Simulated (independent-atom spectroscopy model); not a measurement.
Calculated thin-foil intensities (RBEB ionisation, xraylib yields and rates) for an ideal detector. Only a fixed set of main lines is modelled (Kα, Kβ; from Sc Lℓ, Lη, Lα, Lβ1-4,6,15, Lγ1-3; from Gd Mα and Mβ, which are rough), and Siegbahn partners within 80 eV are merged at their weighted mean. Lines under 0.5 % are left out. Conditions: 300 keV beam, spectrum up to 20 keV.

Problem. Which composition gives this spectrum?

| energy (keV) | relative intensity |
| --- | --- |
| 1.239 | 21.5 |
| 1.272 | 8.3 |
| 2.503 | 3.7 |
| 2.660 | 1.1 |
| 2.838 | 100.0 |
| 2.990 | 37.2 |
| 3.062 | 8.6 |
| 3.087 | 0.69 |
| 3.172 | 8.1 |
| 3.188 | 1.9 |
| 3.329 | 3.1 |
| 3.437 | 0.64 |
| 3.553 | 1.5 |
| 3.604 | 51.2 |
| 3.844 | 22.4 |
| 3.915 | 8.6 |
| 4.101 | 6.5 |
| 4.349 | 2.9 |
| 4.600 | 1.8 |
| 5.546 | 1.5 |
| 6.269 | 35.3 |
| 6.940 | 3.1 |
| 6.977 | 15.7 |
| 7.097 | 4.3 |
| 7.367 | 6.0 |
| 8.105 | 2.7 |
| 8.413 | 1.8 |

In this model the signal per atom, relative to the largest, is 0.920 for the peak at 6.269, 0.976 for the peak at 2.838, 1.00 for the peak at 3.604.

A. TbSbPd
B. Tb₃Sb₄Pd₈
C. TbSb₂Pd
D. Tb₅SbPd₂

Solution. B. Assignments: 1.239 Tb Mα1,2, 1.272 Tb Mβ, 2.503 Pd Lℓ, 2.660 Pd Lη, 2.838 Pd Lα1,2, 2.990 Pd Lβ1, 3.062 Pd Lβ3,4, 3.087 Pd Lβ6, 3.172 Pd Lβ2,15, 3.188 Sb Lℓ, 3.329 Pd Lγ1, 3.437 Sb Lη, 3.553 Pd Lγ2,3, 3.604 Sb Lα1,2, 3.844 Sb Lβ1, 3.915 Sb Lβ3,4, 4.101 Sb Lβ2,15, 4.349 Sb Lγ1, 4.600 Sb Lγ2,3, 5.546 Tb Lℓ, 6.269 Tb Lα1,2, 6.940 Tb Lβ4, 6.977 Tb Lβ1, 7.097 Tb Lβ3, 7.367 Tb Lβ2,15, 8.105 Tb Lγ1, 8.413 Tb Lγ2,3. Intensity over signal per atom gives Tb 35.3/0.920 ≈ 38, Pd 100.0/0.976 ≈ 100, Sb 51.2/1.00 ≈ 51, in the ratio 3 : 8 : 4.
